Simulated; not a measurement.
AlB₂ (space group P6/mmm)

```yaml
crystal:
  lattice:
    - [2.99783, 0.00000, 0.00000]
    - [-1.49892, 2.59620, 0.00000]
    - [0.00000, 0.00000, 3.26357]
  atoms:
    - { symbol: Al, position: [0.00000, 0.00000, 0.00000] }
    - { symbol: B, position: [0.66667, 0.33333, 0.50000] }
    - { symbol: B, position: [0.33333, 0.66667, 0.50000] }
```

Two coordinates are scanned: the volume, and the ratio of the stretch along z (the conventional c axis) to the stretch across it. Atoms keep their fractional coordinates.

Method: PBEsol (plane waves to 420 eV, PAW, scalar-relativistic). k mesh 18×18×14 (Γ-centred), Fermi-Dirac smearing 0.05 eV. Compression counts positive. With partly filled bands, the response to shear is sensitive to the k mesh, so small differences along c/a are uncertain. AlB2 was relaxed with its symmetry unable to fall. The PAW data are the program's earlier set. The last digit holds for this mesh only.

Changes of σzz (GPa) from the point V/V₀ = 1.000, (c/a)/(c/a)₀ = 1.000 when one coordinate moves alone (two changes are said to add if the coupling is within 5 % of the smaller one, nearly so within 20 %):

```tsv
point	change
V/V₀ = 1.000, (c/a)/(c/a)₀ = 0.920	26.71
V/V₀ = 1.000, (c/a)/(c/a)₀ = 0.947	16.69
V/V₀ = 1.000, (c/a)/(c/a)₀ = 0.973	7.68
V/V₀ = 0.920, (c/a)/(c/a)₀ = 1.000	13.36
V/V₀ = 0.947, (c/a)/(c/a)₀ = 1.000	8.28
V/V₀ = 0.973, (c/a)/(c/a)₀ = 1.000	3.85
V/V₀ = 1.027, (c/a)/(c/a)₀ = 1.000	-3.38
V/V₀ = 1.053, (c/a)/(c/a)₀ = 1.000	-6.35
V/V₀ = 1.080, (c/a)/(c/a)₀ = 1.000	-8.96
V/V₀ = 1.000, (c/a)/(c/a)₀ = 1.027	-6.41
V/V₀ = 1.000, (c/a)/(c/a)₀ = 1.053	-12.15
V/V₀ = 1.000, (c/a)/(c/a)₀ = 1.080	-17.25
```

Task: Do the two effects add at V/V₀ = 1.027, (c/a)/(c/a)₀ = 0.973? Give the computed change.

Result: The sum of the single changes is -3.38 + (7.68) = 4.30; the calculation gives 3.91, so the coupling contributes -0.39 (under 20 % of the smaller single change, nearly additive).

Task: Do the two effects add at V/V₀ = 1.053, (c/a)/(c/a)₀ = 0.973? Give the computed change.

Result: The sum of the single changes is -6.35 + (7.68) = 1.33; the calculation gives 0.60, so the coupling contributes -0.73 (under 20 % of the smaller single change, nearly additive).

Task: What is the change at V/V₀ = 1.053, (c/a)/(c/a)₀ = 1.080, where both move, and how far is it from the sum?

Result: The sum of the single changes is -6.35 + (-17.25) = -23.60; the calculation gives -21.52, so the coupling contributes 2.08 (over 20 % of the smaller single change, not additive).

(Under strain, the slope of the energy per volume gives the stress and its curvature an elastic modulus.)
